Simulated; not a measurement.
# TiO2: computed property card

TiO2:
```xyz
24
Lattice="5.1696 0.0000 0.0000 0.0000 9.2590 0.0000 0.0000 0.0000 5.5048" Properties=species:S:1:pos:R:3 pbc="T T T"
Ti     0.7121     3.4351     2.2485
Ti     4.4575     5.8239     3.2563
Ti     1.8727     5.8239     5.0009
Ti     3.2969     3.4351     0.5039
Ti     3.2969     1.1944     3.2563
Ti     1.8727     8.0646     2.2485
Ti     4.4575     8.0646     0.5039
Ti     0.7121     1.1944     5.0009
O      2.3988     2.5020     2.1564
O      2.7707     6.7570     3.3484
O      0.1860     6.7570     4.9088
O      4.9836     2.5020     0.5960
O      4.9836     2.1275     3.3484
O      0.1860     7.1315     2.1564
O      2.7707     7.1315     0.5960
O      2.3988     2.1275     4.9088
O      4.2238     0.0945     4.6884
O      0.9458     9.1645     0.8164
O      3.5306     9.1645     1.9360
O      1.6390     0.0945     3.5688
O      1.6390     4.5350     0.8164
O      3.5306     4.7240     4.6884
O      0.9458     4.7240     3.5688
O      4.2238     4.5350     1.9360
```

Space group Pbca (No. 61); conventional cell a = 5.170 Å, b = 9.259 Å, c = 5.505 Å, α = β = γ = 90.00°.

Method: the unnamed program at the PBE level (PAW). Geometry: relaxed at this level of theory. Other levels are named where they apply.

### Cell and energy

| Quantity | Result |
|---|---|
| Volume per atom | 10.98 Å³ |
| Density | 4.03 g/cm³ |
| Formation energy from the elements (no fitted shifts) | -3013 meV/atom |

### Electronic structure

| Property | Result |
|---|---|
| Band gap | 2.40 eV (smallest direct gap 2.40 eV) |
| Valence-band maximum | at Γ |
| Conduction-band minimum | on the Y–Γ line, 69 % of the way from Y (k = 0.000, 0.156, 0.000 in fractions of the reciprocal vectors) (2 equivalent valleys) |
| Electron effective mass | 0.72, 4.8, 4.8 mₑ (principal values) |
| Hole effective mass | 1.4, 1.4, 1.7 mₑ (principal values) |

### Mechanics

| Quantity | Result |
|---|---|
| Bulk modulus (Birch–Murnaghan fit) | 170 GPa |
| Pressure derivative B′ | 6.8 |

Symmetry was held in the PBE relaxation. No spin polarisation was allowed. The references are the lowest solids computed at this level, not always the standard phases (solids in place of the gases).

Potentials: the earlier of the program's two PAW sets.
